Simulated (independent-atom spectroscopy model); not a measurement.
X-ray reflectivity of Pd / InP

Calculated: specular X-ray reflectivity by Parratt recursion with Névot-Croce roughness and Henke factors; no beam divergence or background; θ is the grazing angle of incidence, not 2θ. Photon energy 6930.3 eV; layers from the top.

```tsv
layer	density (g/cm³)	thickness (nm)	roughness of its top (nm)
Pd	10.27	35	0.79
InP	4.81	substrate	0.7
```

(θ (°), log₁₀ R): (0.080, -0.02), (0.110, -0.02), (0.140, -0.03), (0.170, -0.04), (0.200, -0.04), (0.230, -0.05), (0.260, -0.06), (0.290, -0.07), (0.320, -0.08), (0.350, -0.10), (0.380, -0.12), (0.410, -0.14), (0.440, -0.18), (0.470, -0.25), (0.500, -0.40), (0.530, -0.65), (0.560, -0.88), (0.590, -1.14), (0.620, -1.16), (0.650, -1.45), (0.680, -1.64), (0.710, -1.53), (0.740, -1.73), (0.770, -2.11), (0.800, -1.98), (0.830, -1.91), (0.860, -2.19), (0.890, -2.57), (0.920, -2.34), (0.950, -2.26), (0.980, -2.52), (1.010, -2.97), (1.040, -2.75), (1.070, -2.58), (1.100, -2.75), (1.130, -3.25), (1.160, -3.23), (1.190, -2.93), (1.220, -2.96), (1.250, -3.36), (1.280, -3.77), (1.310, -3.36), (1.340, -3.22), (1.370, -3.44), (1.400, -4.02), (1.430, -3.93), (1.460, -3.57), (1.490, -3.59), (1.520, -3.98), (1.550, -4.56), (1.580, -4.07), (1.610, -3.85), (1.640, -4.01), (1.670, -4.58), (1.700, -4.80), (1.730, -4.28), (1.760, -4.19), (1.790, -4.47), (1.820, -5.24), (1.850, -4.93)

The reflectivity stays below one half from 0.5° on. Away from its ends the grid shows 10 minima deeper than 0.02 in log₁₀ R, and log₁₀ R is -4.9 at 1.85°.
